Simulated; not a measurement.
**Mg2Al3MoS8: field gradients at two levels of theory**

Cell: a computed structure from the Materials Project (it need not be an observed phase), atoms as given.

Space group R-3m:H (No. 166); a = 7.2413, c = 18.0805 Å, γ = 120.00°.

| site | Wyckoff | site symmetry | x | y | z |
| --- | --- | --- | --- | --- | --- |
| Mg | 6c | 3m | 0.0000 | 0.0000 | 0.1262 |
| Al | 9e | .2/m | 0.6667 | 0.8333 | 0.3333 |
| Mo | 3b | -3m | 0.0000 | 0.0000 | 0.5000 |
| S7 | 18h | .m | 0.3038 | 0.1519 | 0.4101 |
| S9 | 6c | 3m | 0.0000 | 0.0000 | 0.7380 |

One atom of each set is listed; the run and its k-mesh use a cell of 14 atoms with edges of 7.33, 7.33, 7.33 Å.

First run. Level of theory: DFT, PBE, plane waves and PAW, scalar-relativistic, collinear spin, 420 eV cutoff, Γ-centred 5×5×5 k-points, Fermi–Dirac smearing 0.02 eV. Start moments as typed (μB): 2 on each Mo, none on the rest.

```
site  V_zz (10²¹ V/m²)     η  m (μB)
  Mg             -0.20  0.00    0.01
  Al             -0.31  0.66    0.03
  Mo             -2.37  0.00    1.91
  S7             -0.96  0.59    0.00
  S9             -0.57  0.00    0.03
```

Second run. The same atoms and settings, except that the functional is r2SCAN and the cutoff is 500 eV.

Task: Given the first result, estimate the second.

Result: 

```json
{"site": "Mg", "V_zz": "-0.20", "η": "0.00", "change of V_zz": "0.00", "m (μB)": "0.01"}
{"site": "Al", "V_zz": "-0.31", "η": "0.70", "change of V_zz": "0.00", "m (μB)": "0.03"}
{"site": "Mo", "V_zz": "-2.30", "η": "0.00", "change of V_zz": "+0.07", "m (μB)": "2.00"}
{"site": "S7", "V_zz": "-1.14", "η": "0.41", "change of V_zz": "-0.18", "m (μB)": "0.00"}
{"site": "S9", "V_zz": "-0.70", "η": "0.00", "change of V_zz": "-0.13", "m (μB)": "0.02"}
```

The largest change of V_zz is on S7, from -0.96 to -1.14. In per cent, |V_zz| changes by -3 on Mo, +18 to +24 on S (all sites that start above 0.5). Where |V_zz| stays above 0.1, η moves most on S7, from 0.59 to 0.41.

All moments are parallel here, as the start or the cell imposes; many such compounds order antiparallel, where fields and spin densities carried over to other atoms largely cancel. The magnetic order is the one that the run reached from its start moments, not necessarily the measured one.
For the first run: Without spin–orbit coupling (the program notes it for Mo) the gradients can shift by some per cent, and by up to a factor of two, as the program warns. With a gap of 0.8 eV on this mesh, small gradients can still move by 0.1 × 10²¹ V/m² or more as the k-mesh gets denser.
For the second run: The program didn't check the stability of this electronic state in full, so a lower one may lie near. Without spin–orbit coupling (the program notes it for Mo) the gradients can shift by some per cent, and by up to a factor of two, as the program warns. With these PAW files V_zz is typically within 2 to 3 % of all-electron values, but misses above 10 % occur on Al.

Timing: of two timed runs behind this (inputs of 14 atoms), the shorter needed 70 s of wall time and the longer 3.5 min, on one thread of Arm Neoverse V1. Launch command: `dft run input.yaml --threads 1 --pin off --max-ram 3072MiB --backend cpu --events-out ev --progress --plain --runs-dir out`. The hosts were shared with other jobs. The program was a development build.
